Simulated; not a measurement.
K2Se:
```yaml
crystal:
  lattice:
    - [0.00000, 3.80556, 3.80556]
    - [3.80556, 0.00000, 3.80556]
    - [3.80556, 3.80556, 0.00000]
  atoms:
    - { symbol: K, position: [0.25000, 0.25000, 0.25000] }
    - { symbol: K, position: [0.75000, 0.75000, 0.75000] }
    - { symbol: Se, position: [0.00000, 0.00000, 0.00000] }
```

Relaxed with PBEsol. Special points in fractions of this cell's reciprocal vectors: Γ (0.000, 0.000, 0.000); X (0.500, 0.000, 0.500); U (0.625, 0.250, 0.625); K (0.375, 0.375, 0.750); L (0.500, 0.500, 0.500); W (0.500, 0.250, 0.750).

Problem. List the band energies nearest the valence-band maximum at these points for PBEsol in a plane-wave PAW code.

Solution. In eV from the valence-band maximum; about four levels below and three above (degenerate sets whole), none deeper than 8.9 eV; points with the same levels are listed once.

```csv
k,below,above
Γ,-0.16 -0.16 -0.16,2.11 5.29 5.29
X,-0.80 0.00 0.00,3.29 4.95 6.39
U,-0.60 -0.24 -0.01,3.55 5.16 6.18
L,-0.69 -0.04 -0.04,4.55 4.66 5.53 5.53
W,-0.42 -0.42 -0.02,3.53 5.55 5.55
```

Space group Fm-3m (anti-fluorite). The first step of the workflow began from a Materials Project structure, measured or hypothetical; the Crystallography Open Database files this formula in space group No. 225, but the cells were not matched. Its standing as an ambient phase is unchecked. The cell was relaxed with PBEsol under the symmetry of its start; whether a distortion lowers the energy is not shown. Scalar-relativistic: spin–orbit coupling is off unless named, which matters more the heavier the elements.

Potentials: the later of the program's two PAW sets.
